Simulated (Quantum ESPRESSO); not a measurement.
# N$_{2}$ (changed cell): field gradients at the nuclei

```
CELL_PARAMETERS angstrom
      4.14639     0.00000     0.00000
     -2.07320     3.59088     0.00000
      0.00000     0.00000     7.07606
ATOMIC_POSITIONS crystal
  N  0.33333 0.66667 0.32789
  N  0.66667 0.33333 0.67211
  N  0.66667 0.33333 0.82789
  N  0.33333 0.66667 0.17211
```
The cell was made here from a computed Materials Project entry: strained by +1 % along the unique axis and by -0.5 % across it, atoms relaxed (PBE without dispersion, pw.x of a modified build of Quantum ESPRESSO, symmetry kept). The parent is N2 in P6₃/mmc; whether this form has been observed was not checked. Stability against distortions was not tested.

Computed: field gradients by the PAW reconstruction of the field gradient on a scalar-relativistic PBE ground state (Quantum ESPRESSO, JTH datasets), 25 Ha, k-mesh 6×6×3 through Γ.

```csv
site,site symmetry,Vzz (a.u.),η_Q,∣C_Q∣ (MHz)
"N (atoms 1, 2, 3, 4)",3m,-1.208,0.00,5.79 (¹⁴N)
```

Quadrupole moments taken as inputs (sizes, barn, from the tables of PySCF and pymatgen): ¹⁴N 0.0204.

Convention: |Vzz| is the largest principal value, η_Q = (Vxx − Vyy)/Vzz, |C_Q| = |eQVzz/h|. Cores are frozen. Against all-electron runs on small test molecules, this scheme's |Vzz| missed by under 1 % on N.
